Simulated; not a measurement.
Consider the following.

Be3N2:
```cif
data_Be3N2
_chemical_formula_sum 'Be3 N2'
_space_group_name_H-M_alt 'P 1'
_space_group_IT_number 1
_cell_length_a 5.12091
_cell_length_b 5.12091
_cell_length_c 5.12091
_cell_angle_alpha 32.140
_cell_angle_beta 32.140
_cell_angle_gamma 32.140
loop_
_space_group_symop_operation_xyz
  'x, y, z'
loop_
_atom_site_label
_atom_site_type_symbol
_atom_site_fract_x
_atom_site_fract_y
_atom_site_fract_z
_atom_site_occupancy
Be1 Be 0.14109 0.14109 0.14109 1
Be2 Be 0.68236 0.68236 0.68236 1
Be3 Be 0.91111 0.91111 0.91111 1
N1 N 0.79582 0.79582 0.79582 1
N2 N 0.29153 0.29153 0.29153 1
```

This is the PBEsol-relaxed structure.

**Question.** All from PBEsol (plane waves, PAW), unless another level is named. Give the smallest direct gap on the standard path.

**Answer.** 3.73 eV.

**Question.** Next, the formation energy from the elements (no fitted shifts)?

**Answer.** -1.10 eV/atom.

**Question.** What about the band gap?

**Answer.** 2.66 eV (indirect).

**Question.** What about the electron effective mass?

**Answer.** 0.23, 0.34, 0.59 mₑ (principal values).

**Question.** Next, the HSE06 gap on the PBEsol cell?

**Answer.** 4.03 eV.

**Question.** Predict the valence-band maximum.

**Answer.** at Γ.

Space group R3m. The first step of the workflow began from a Materials Project structure, measured or hypothetical; the Crystallography Open Database copy checked does not list it. COD files the formula under space group No. 206. Whether it is the stable phase at ambient conditions was not checked. Symmetry was held in the PBEsol relaxation; whether a distortion lowers the energy is not shown. The references are the lowest solids computed at this level, not always the standard phases (solids in place of the gases).

Potentials: the later of the program's two PAW sets.
